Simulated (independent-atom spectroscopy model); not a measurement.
X-ray reflectivity of SnO₂ / GaN

Calculated: specular X-ray reflectivity by Parratt recursion with Névot-Croce roughness and Henke factors; no beam divergence or background; θ is the grazing angle of incidence, not 2θ. Photon energy 17479.3 eV; layers from the top.

```csv
layer,density (g/cm³),thickness (nm),roughness of its top (nm)
SnO₂,6.69,30.9,0.25
GaN,6.15,substrate,0.24
```

```tsv
θ (°)	log₁₀ R
0.06	-0.01
0.07	-0.01
0.08	-0.01
0.09	-0.01
0.1	-0.02
0.11	-0.02
0.12	-0.02
0.13	-0.03
0.14	-0.03
0.15	-0.05
0.16	-0.14
0.17	-0.63
0.18	-0.82
0.19	-1.00
0.2	-1.23
0.21	-1.36
0.22	-1.43
0.23	-1.53
0.24	-1.68
0.25	-1.80
0.26	-1.87
0.27	-1.91
0.28	-1.99
0.29	-2.09
0.3	-2.20
0.31	-2.26
0.32	-2.29
0.33	-2.33
0.34	-2.40
0.35	-2.49
0.36	-2.57
0.37	-2.61
0.38	-2.63
0.39	-2.67
0.4	-2.73
0.41	-2.81
0.42	-2.88
0.43	-2.91
0.44	-2.92
0.45	-2.95
0.46	-3.00
0.47	-3.08
0.48	-3.14
0.49	-3.17
0.5	-3.18
0.51	-3.20
0.52	-3.24
0.53	-3.31
0.54	-3.37
0.55	-3.40
```

The reflectivity stays below one half from 0.17° on. Away from its ends the grid shows no minima deeper than 0.02 in log₁₀ R, and log₁₀ R is -3.4 at 0.55°.
